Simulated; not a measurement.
## PaGe2 in the ZrSi2-type structure

The computed numbers are results of PBE+U (U_eff = 3 eV on Pa 5f), scalar-relativistic (collinear spin) in a plane-wave PAW code at 420 eV, Γ-centred 4×4×4 mesh, 0.05 eV Gaussian smearing. The datasets are the program's generated set soft_2.

```yaml
crystal:
  lattice:
    - [2.03684, -8.26022, 0.00000]
    - [2.03684, 8.26022, 0.00000]
    - [0.00000, 0.00000, 4.05047]
  atoms:
    - { symbol: Pa, position: [0.60638, 0.39362, 0.25000] }
    - { symbol: Pa, position: [0.39362, 0.60638, 0.75000] }
    - { symbol: Ge, position: [0.94890, 0.05110, 0.25000] }
    - { symbol: Ge, position: [0.05110, 0.94890, 0.75000] }
    - { symbol: Ge, position: [0.24971, 0.75029, 0.25000] }
    - { symbol: Ge, position: [0.75029, 0.24971, 0.75000] }
```

This is a trial structure made by placing the elements on a prototype's sites, so it needn't be the stable form.

Starting moments: Pa 1.0 μB on each such atom, all parallel.

Two runs on this cell, alike but for how the open shells were started and searched, both converged. The ends of their outputs, energies left out:

Run A:

```
The SCF converged. Along the directions that its mixing steps explored, a Ritz value of the dielectric operator 1 − χ₀K read negative at each of the last 4 readings (its real part and the size of its imaginary part sum to between -0.43 and -0.21).
Magnetization: 1.1195 μB (41.5598 up, 40.4402 down)
Absolute magnetization: 1.4139 μB (∫|ρ↑−ρ↓|, with the PAW one-centre terms)
Per-site moments (μB) at R_I (Å): [(-0.05614, 1.24329), (0.94311, 1.24329), (-0.00136, 1.08762), (0.01029, 1.08762), (0.01019, 1.18484), (0.00899, 1.18484)]
Entropy (-TS):   -0.004629 eV (-0.772 meV/atom)
Fermi energy:    13.259003 eV
--- Stress (GPa, compression-positive) ---
       -0.273341       0.000000      -0.000081
        0.000000      -2.742588       0.000055
       -0.000082       0.000060      -3.290691
  P = ⅓ Tr σ = -2.1022 GPa (-21.022 kbar)
--- Löwdin populations: 6 sites ---
  site symbol       q [e]    m [muB]
     0     Pa     13.1498    -0.0490
     1     Pa     13.0945     1.1347
     2     Ge     13.9079    -0.0109
     3     Ge     13.8768     0.0185
     4     Ge     13.9321     0.0124
     5     Ge     13.9278     0.0104
--- Occupation matrices: 2 shells (run DFT+U table (all-electron-ortho-atomic); ε = 1.36e-2) ---
  Pa0 f_5F up     Tr n = 0.5865  λ = 0.033 0.053 0.063 0.066 0.075 0.098 0.199  [z3 0.98 B1(1.00) | 4× xyz 0.25 A1(0.25) | yz2 0.74 A1(1.00) | x(x2-3y2) 0.80 B2(1.00)]
  Pa0 f_5F dn     Tr n = 0.6617  λ = 0.028 0.048 0.050 0.053 0.067 0.156 0.260  [z3 1.00 B1(1.00) | 4× xyz 0.25 A1(0.25) | yz2 0.75 A1(1.00) | xz2 0.87 B2(1.00)]
  Pa1 f_5F up     Tr n = 1.2209  λ = 0.032 0.035 0.042 0.046 0.055 0.066 0.944  [6× xz2 0.17 A1(0.33) | z3 0.99 B1(1.00)]
  Pa1 f_5F dn     Tr n = 0.2152  λ = 0.013 0.023 0.030 0.030 0.034 0.042 0.043  [7× z3 0.14 A1(0.29)]
```

Run B:

```
Magnetization: 1.9328 μB (41.9664 up, 40.0336 down)
Absolute magnetization: 2.1299 μB (∫|ρ↑−ρ↓|, with the PAW one-centre terms)
Per-site moments (μB) at R_I (Å): [(0.87154, 1.24329), (0.87154, 1.24329), (-0.01387, 1.08762), (-0.01387, 1.08762), (-0.00311, 1.18484), (-0.00311, 1.18484)]
Entropy (-TS):   -0.002474 eV (-0.412 meV/atom)
Fermi energy:    13.260433 eV
--- Stress (GPa, compression-positive) ---
        1.043377       0.000000       0.000000
        0.000000      -1.245953       0.000000
        0.000000       0.000000      -0.036228
  P = ⅓ Tr σ = -0.0796 GPa (-0.796 kbar)
--- Löwdin populations: 6 sites ---
  site symbol       q [e]    m [muB]
     0     Pa     13.1078     1.0050
     1     Pa     13.1078     1.0050
     2     Ge     13.8993    -0.0305
     3     Ge     13.8993    -0.0305
     4     Ge     13.9382    -0.0114
     5     Ge     13.9382    -0.0114
--- Occupation matrices: 2 shells (run DFT+U table (all-electron-ortho-atomic); ε = 2.02e-3) ---
  Pa0 f_5F up     Tr n = 1.1491  λ = 0.020 0.027 0.031 0.032 0.050 0.064 0.926  [z3 0.98 B1(1.00) | x(x2-3y2) 0.57 B2(1.00) | 2× xyz 0.50 A1(0.50) | z(x2-y2) 0.98 B1(1.00) | yz2 0.71 A1(1.00) | xz2 0.57 B2(1.00)]
  Pa0 f_5F dn     Tr n = 0.2275  λ = 0.018 0.023 0.030 0.031 0.038 0.039 0.049  [z3 0.98 B1(1.00) | x(x2-3y2) 0.87 B2(1.00) | 2× xyz 0.50 A1(0.50) | 2× z(x2-y2) 0.49 B1(0.50) | yz2 0.68 A1(1.00)]
  Pa1 f_5F up     Tr n = 1.1491  λ = 0.020 0.027 0.031 0.032 0.050 0.064 0.926  [z3 0.98 B1(1.00) | x(x2-3y2) 0.57 B2(1.00) | 2× xyz 0.50 A1(0.50) | z(x2-y2) 0.98 B1(1.00) | yz2 0.71 A1(1.00) | xz2 0.57 B2(1.00)]
  Pa1 f_5F dn     Tr n = 0.2275  λ = 0.018 0.023 0.030 0.031 0.038 0.039 0.049  [z3 0.98 B1(1.00) | x(x2-3y2) 0.87 B2(1.00) | 2× xyz 0.50 A1(0.50) | 2× z(x2-y2) 0.49 B1(0.50) | yz2 0.68 A1(1.00)]
```

Which run ended in a state above the other, and by how much?

Run A, by 90 meV/atom. The Hubbard penalty (U/2) Σ λ(1 − λ), summed over the shells' natural occupations, is 2.40 eV in it and 1.50 eV in the other, beside a total difference of 0.54 eV a cell: fractional occupations explain most of it. In the program's symmetry labels (of the site's group or the nearest higher one, in the neighbours' frame), the partly filled channel of Pa holds 0.3 in B2 in the higher state and 1.0 in B2 in the lower.

How was each started, and what does that suggest?

The higher one: typed occupation matrices (real harmonics drawn at random), symmetry off. The lower one: carried from the relaxation. That state was reached by 5 of 6 converged starts: carried from the relaxation; from atoms, symmetry kept, no search for lower states; from atoms, default search; typed occupation matrices (random orbitals), symmetry off; from atoms, wider search. Convergence alone doesn't show that the lowest state was found, so several starts are run and the lowest energy is kept.

λ are the eigenvalues of the shell's occupation matrix; the brackets give the leading real orbital and the representation of each set, with weights.

These numbers lack spin–orbit coupling. Site moments are of spin, integrated over atomic spheres. A U this large suits insulating oxides and halides; in metallic or weakly ionic compounds it tends to overlocalise the f shell and to swell the cell, often by several per cent. Moments, order and f weight that it makes in a metal aren't predictions. The k-mesh is coarse, so small energy differences aren't converged.

The program flagged the higher state as a possible saddle point.

The cell was relaxed in the lower state; the higher one stands under stress here and would win part of the difference back by relaxing.

The state of the open shells isn't shown to be the lowest.

Time and hardware: 7 of the runs behind this (inputs of 6 atoms) took 15 s to 5.5 min of wall time each (median 1.8 min), on 4 threads (processor not recorded). The program was a development build.
